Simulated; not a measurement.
The relaxed structure here is a generated cell of NbRu: the first start was made by placing the elements on the sites of a structure type, and the end was not matched to a known phase here, so it may be hypothetical.

One stationary structure of NbRu. Computed with PBEsol (plane waves to 420 eV, PAW, scalar-relativistic).

```cif
data_Nb4Ru4
_chemical_formula_sum 'Nb4 Ru4'
_space_group_name_H-M_alt 'P 1'
_space_group_IT_number 1
_cell_length_a 4.54048
_cell_length_b 3.05209
_cell_length_c 8.96316
_cell_angle_alpha 90.000
_cell_angle_beta 94.245
_cell_angle_gamma 90.000
loop_
_space_group_symop_operation_xyz
  'x, y, z'
loop_
_atom_site_label
_atom_site_type_symbol
_atom_site_fract_x
_atom_site_fract_y
_atom_site_fract_z
_atom_site_occupancy
Nb1 Nb 0.73229 0.00000 0.87354 1
Nb2 Nb 0.79339 0.00000 0.38845 1
Nb3 Nb 0.20661 0.00000 0.61155 1
Nb4 Nb 0.26771 0.00000 0.12646 1
Ru1 Ru 0.23225 0.50000 0.87913 1
Ru2 Ru 0.29737 0.50000 0.35942 1
Ru3 Ru 0.70263 0.50000 0.64058 1
Ru4 Ru 0.76775 0.50000 0.12087 1
```

Determine the symmetry and give the standard cell with its independent sites.

Space group P2/m (No. 10); a = 4.540 Å, b = 3.052 Å, c = 8.963 Å, α = γ = 90.00°, β = 94.25°

| atom | site | symmetry | x | y | z |
|---|---|---|---|---|---|
| Nb | 2m | m | 0.2677 | 0.0000 | 0.1265 |
| Nb | 2m | m | 0.2066 | 0.0000 | 0.6116 |
| Ru | 2n | m | 0.7678 | 0.5000 | 0.1209 |
| Ru | 2n | m | 0.2974 | 0.5000 | 0.3594 |

Give the shortest distances between elements (the closest pairs, up to four, under 3.6 Å).

Nb–Ru 2.58 Å; Nb–Nb 2.64 Å; Ru–Ru 3.01 Å.

```yaml
volume_per_atom: 15.48 Å³
density: 10.40 g/cm³
band_gap: zero (metallic)
Density of states at the Fermi level: about 0.65 states/eV/atom (0.05 eV Fermi–Dirac broadening, 10×15×6 k-mesh)
```

No spin polarisation in the result.

The run could not lose the symmetry of its start: the end is stationary, and may be a saddle point rather than a minimum.

It was reached from a disturbed copy of a Cmmm (No. 65) cell (AFLOW prototype AB_oC8_65_j_g (as in VIr)), against which it lies -0.02 eV/atom.
